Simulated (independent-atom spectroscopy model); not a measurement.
Calculated for a thin film: kinematic factor at the mean atomic weight, Rutherford cross section in the laboratory frame with L'Ecuyer screening, area = atoms × cross section. Energy loss, isotope splitting and nuclear resonances are left out, resolution is ideal, and atoms about as light as the ion give no peak. Conditions: 0.2 MeV ¹H ions, scattering angle 170°.

Problem. Which composition gives this spectrum?

```csv
energy (keV),relative intensity
187.8,100.0
191.2,35.8
```

In this model the signal per atom, relative to the largest, is 0.559 for the peak at 187.8, 1.00 for the peak at 191.2.

A. YCu₅
B. YCu₂
C. Y₂Cu₃
D. YCu

Solution. A. Assignments: 187.8 Cu, 191.2 Y. Intensity over signal per atom gives Cu 100.0/0.559 ≈ 180, Y 35.8/1.00 ≈ 36, in the ratio 5 : 1.
